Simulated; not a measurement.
**Question.** Each is relaxed and computed with PBE in a plane-wave PAW code. Which is the only metal?
(A) GaSb, P6_222 (Ga on 3d, Sb on 3c)
(B) BAs, P6_222 (B on 3d, As on 3c)
(C) ZnInGaO4, R3m (Pearson symbol hR7)
(D) GaN, zinc blende

**Answer.** A, GaSb, P6_222 (Ga on 3d, Sb on 3c). GaSb: metal; ZnInGaO4: gap 1.11 eV (direct); BAs: gap 0.48 eV (indirect); GaN: gap 1.54 eV (direct). Typed or built starts, not in the databases checked: GaSb, P6_222 (Ga on 3d, Sb on 3c); BAs, P6_222 (B on 3d, As on 3c). Not the usual ambient phase: GaN, zinc blende (wurtzite is); GaSb, P6_222 (Ga on 3d, Sb on 3c); BAs, P6_222 (B on 3d, As on 3c). All cells were relaxed under the symmetry of their starts (and spin orders); stability against distortions was not tested throughout. Spin–orbit coupling is left out wherever it is not named.

Potentials: the earlier of the program's two PAW sets.
